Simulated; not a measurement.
### Question
Each is relaxed and computed with DFT-PBE with PAW potentials. Which is the only metal?
(A) Mg2Si, Pn-3m (Mg on 4c, Si on 2a)
(B) SiGe, P-6m2 (Ge on 1a, Si on 1f)
(C) GeSe, wurtzite
(D) SiO2, CdI2 type

### Answer
B, SiGe, P-6m2 (Ge on 1a, Si on 1f). SiGe: metal; SiO2: gap 6.25 eV (indirect); GeSe: gap 0.91 eV (indirect); Mg2Si: gap 0.31 eV (direct). Constructed cells (a structure type filled with these elements, in neither database checked): SiGe, P-6m2 (Ge on 1a, Si on 1f); SiO2, CdI2 type; GeSe, wurtzite; Mg2Si, Pn-3m (Mg on 4c, Si on 2a). Not the usual ambient phase: SiGe, P-6m2 (ordinary SiGe is a diamond-type semiconducting alloy); SiO2, CdI2 type; GeSe, wurtzite; Mg2Si, Pn-3m (Mg on 4c, Si on 2a). Weakly bound layers, chains or molecules computed without a dispersion correction, so cells and soft constants are ill determined: SiO2, CdI2 type. All cells were relaxed under the symmetry of their starts (and spin orders); stability against distortions was not tested throughout. Spin–orbit coupling is left out wherever it is not named.

Potentials: the later of the program's two PAW sets.
